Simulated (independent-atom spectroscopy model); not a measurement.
# Photoelectron survey of Cs₂InAgCl₆

Material: Cs₂InAgCl₆, density 4.06 g/cm³ (from a cell in the Crystallography Open Database). Simulated without chemical shifts from Dirac-Slater cross sections, dipole angular factors and TPP-2M paths; analyser transmission is flat. The TPP-2M gap parameter is set to 0, which shortens the paths if the solid is an insulator. At this photon energy non-dipole terms are ignored and TPP-2M is extrapolated. Listed are full shells bound by more than 14 eV, with kinetic energy above 150 eV and area above 1 % of the strongest (a doublet is listed only if both partners pass the cuts on binding and kinetic energy, and then whole if its stronger partner passes 1 %); Auger lines and the 2s levels of N, O and F are left out, and shallow levels are bands in real solids.

Input settings:

```yaml
task: "xps"
elements: ["Cs", "In", "Ag", "Cl"]
counts: [2, 1, 1, 6]
density: 4.06   # g/cm^3
photon_energy: 5414.7   # eV
source_analyser_angle: 60   # deg
valence_electrons: 58
tpp_gap_parameter: 0.0   # eV
```

Conditions: photon energy 5414.7 eV, 60° between source and analyser.

Peaks as binding energy (eV) (assignment, relative intensity): 18.0 (Cl 3s, 1.2), 58.3 (Ag 4p3/2, 1.7), 63.7 (Ag 4p1/2, 0.97), 73.5 (In 4p, 3.4), 77.5 (Cs 4d5/2, 3.2), 79.8 (Cs 4d3/2, 2.3), 97.0 (Ag 4s, 1.4), 122.9 (In 4s, 1.6), 161.3 (Cs 4p3/2, 7.7), 172.4 (Cs 4p1/2, 4.3), 200.0 (Cl 2p3/2, 2.7), 202.0 (Cl 2p1/2, 1.4), 232.3 (Cs 4s, 4.8), 270.0 (Cl 2s, 11.3), 368.3 (Ag 3d5/2, 3.2), 374.0 (Ag 3d3/2, 2.3), 443.9 (In 3d5/2, 4.2), 451.4 (In 3d3/2, 3.0), 573.0 (Ag 3p3/2, 9.9), 603.8 (Ag 3p1/2, 5.4), 665.3 (In 3p3/2, 11.5), 703.2 (In 3p1/2, 6.3), 719.0 (Ag 3s, 6.3), 726.6 (Cs 3d5/2, 17.2), 740.5 (Cs 3d3/2, 12.4), 827.2 (In 3s, 6.9), 1003.0 (Cs 3p3/2, 33.7), 1071.0 (Cs 3p1/2, 18.4), 1211.0 (Cs 3s, 17.3), 2822.0 (Cl 1s, 100.0), 3351.0 (Ag 2p3/2, 34.8), 3524.0 (Ag 2p1/2, 18.0), 3730.0 (In 2p3/2, 34.9), 3806.0 (Ag 2s, 12.7), 3938.0 (In 2p1/2, 17.5), 4238.0 (In 2s, 10.7).

Q: How do the shares of the listed intensity compare with the atomic fractions?

A: Cs: 27.9 % of the intensity, 20.0 % of the atoms; Cl: 26.8 % of the intensity, 60.0 % of the atoms; In: 23.0 % of the intensity, 10.0 % of the atoms; Ag: 22.2 % of the intensity, 10.0 % of the atoms. Subshell cross sections and mean free paths differ from peak to peak.
